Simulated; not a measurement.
Values for one crystal, relaxed and computed with DFT-PBEsol with PAW potentials; other levels are named.

- Volume per atom: 28.92 Å³
- Electronic character: metallic (no gap)
- Bulk modulus (Birch–Murnaghan fit): 39.7 GPa
- Density of states at the Fermi level: 2.4 states/eV per atom (mean over ±0.08 eV)
- Pressure derivative B′: 2.7

Task: Which compound is it?
(A) Ti, diamond
(B) Pd, diamond
(C) Cr, diamond
(D) Zr, diamond

Result: D, Zr, diamond

Space group Fd-3m (diamond). The start of the workflow was typed in or built on a structure type; neither database checked (COD, Materials Project) lists it. It is not the phase usual at ambient conditions (space group No. 194). The cell was relaxed with PBEsol under the symmetry of its start; its stability against distortions is not shown here. No spin polarisation was allowed. The volume moved by -22 % from the start of the relaxation. Scalar-relativistic: spin–orbit coupling is off unless named, which matters more the heavier the elements.

Potentials: the earlier of the program's two PAW sets. The files were generated under PBE; for other functionals the program regenerates the frozen cores, and for LDA and PBEsol the local potential too.
